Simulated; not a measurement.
**Y5Pt3: field gradients at two levels of theory**

Cell: a Materials Project structure (computed, not necessarily an observed phase).

Space group P6_3/mcm (No. 193); a = 8.4536, c = 6.1885 Å, γ = 120.00°.

| site | Wyckoff | site symmetry | x | y | z |
| --- | --- | --- | --- | --- | --- |
| Y1 | 4d | 3.2 | 0.3333 | 0.6667 | 0.5000 |
| Y5 | 6g | m2m | 0.7522 | 0.0000 | 0.2500 |
| Pt | 6g | m2m | 0.3944 | 0.0000 | 0.2500 |

One atom of each set is listed.

First run. The numbers come from a DFT calculation (PBE, plane waves and PAW, scalar-relativistic, 420 eV cutoff, Γ-centred 4×4×5 k-points, Fermi–Dirac smearing 0.05 eV).

```
site  V_zz (10²¹ V/m²)     η
  Y1              7.12  0.00
  Y5             -4.20  0.32
  Pt              7.40  0.21
```

Second run. The same atoms and settings, except that the functional is r2SCAN, the cutoff is 500 eV and the mesh is 5×5×6.

(1) What does the second run give?

## Answers

(1) 

| site | V_zz | η | change of V_zz |
| --- | --- | --- | --- |
| Y1 | 7.69 | 0.00 | +0.57 |
| Y5 | -3.79 | 0.32 | +0.41 |
| Pt | 9.15 | 0.19 | +1.75 |

The largest change of V_zz is on Pt, from 7.40 to 9.15. In per cent, |V_zz| changes by -10 to +8 on Y, +24 on Pt (all sites that start above 2).

Spin–orbit coupling is left out, which by the program's warning shifts gradients at and beside Pt by some per cent, and by up to a factor of two.
For the second run: With these PAW files V_zz is typically within 2 to 3 % of all-electron values, but misses above 10 % occur on Pt.

Of two timed runs behind this (inputs of 16 atoms), the shorter needed 55 s of wall time and the longer 3.2 min, on one thread of Arm Neoverse V1. Launch command: `dft run input.yaml --threads 1 --pin off --max-ram 2560MiB --backend cpu --events-out ev --progress --plain --runs-dir out`. The hosts were shared, and the program was a development build.
